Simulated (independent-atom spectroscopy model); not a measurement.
Electron backscattering and penetration of Li₇MnO₄F₂

Material: Li₇MnO₄F₂, density 2.493 g/cm³ (from a DFT-relaxed cell). Monte Carlo simulation with 6000 electron tracks, free-atom Dirac elastic cross sections and the Joy-Luo stopping power; no straggling, secondaries or channelling.

Beam tilt 60° from the normal.

| beam (keV) | backscatter coefficient | mean exit energy / beam energy | depth holding 99 % of tracks (nm) | median deposition depth (nm) | radius holding 90 % of exits (nm) |
| --- | --- | --- | --- | --- | --- |
| 7 | 0.32 | 0.68 | 500 | 140 | 400 |
| 10 | 0.34 | 0.68 | 930 | 250 | 730 |
| 15 | 0.33 | 0.68 | 1900 | 510 | 1500 |

Run: 0.70 s of CPU time on 1 thread of Intel(R) Xeon(R) Processor @ 2.60GHz (shared host), peak memory 0.87 GiB.
